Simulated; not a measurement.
H2Si9:
```
CELL_PARAMETERS angstrom
      3.87242     0.00000     0.00000
      0.00000     5.47084     0.00000
      0.00000     0.00000    62.00000
ATOMIC_POSITIONS crystal
  Si 0.75000 0.87740 0.37562
  Si 0.25000 0.12260 0.37562
  Si 0.25000 0.37524 0.40651
  Si 0.75000 0.62476 0.40651
  Si 0.75000 0.87509 0.43765
  Si 0.25000 0.12491 0.43765
  Si 0.25000 0.37507 0.46882
  Si 0.75000 0.62493 0.46882
  Si 0.75000 0.87509 0.50000
  Si 0.25000 0.12491 0.50000
  Si 0.25000 0.37507 0.53118
  Si 0.75000 0.62493 0.53118
  Si 0.75000 0.87509 0.56235
  Si 0.25000 0.12491 0.56235
  Si 0.25000 0.37524 0.59349
  Si 0.75000 0.62476 0.59349
  Si 0.75000 0.87740 0.62438
  Si 0.25000 0.12260 0.62438
  H  0.75000 0.71832 0.35583
  H  0.25000 0.28168 0.35583
  H  0.75000 0.71832 0.64417
  H  0.25000 0.28168 0.64417
```
The layer is periodic in x and y and isolated along z.

Relaxed with PBE.

### Question
All from plane-wave PAW PBE, unless another level is named. Give the HSE06 gap on the PBE cell.

### Answer
1.44 eV.

### Question
Next, the electron effective mass, in the valley on the Y–Γ line, 86 % of the way from Y?

### Answer
0.12 along x, 4.5 along y (mₑ).

### Question
Give the band gap.

### Answer
0.86 eV (indirect, from Γ to the valley on the Y–Γ line; the direct gap at Γ is larger by less than 0.01 eV).

### Question
Next, the hole effective mass, in the valley at Γ?

### Answer
0.11 along x, 0.30 along y (mₑ).

Space group Pmma (H-ended (110) sheet of 9 planes). The layer was typed in or built on a layer type; whether it exists free-standing was not checked. The PBE relaxation kept the symmetry of its start; its stability against distortions is not shown here.

Potentials: the later of the program's two PAW sets.
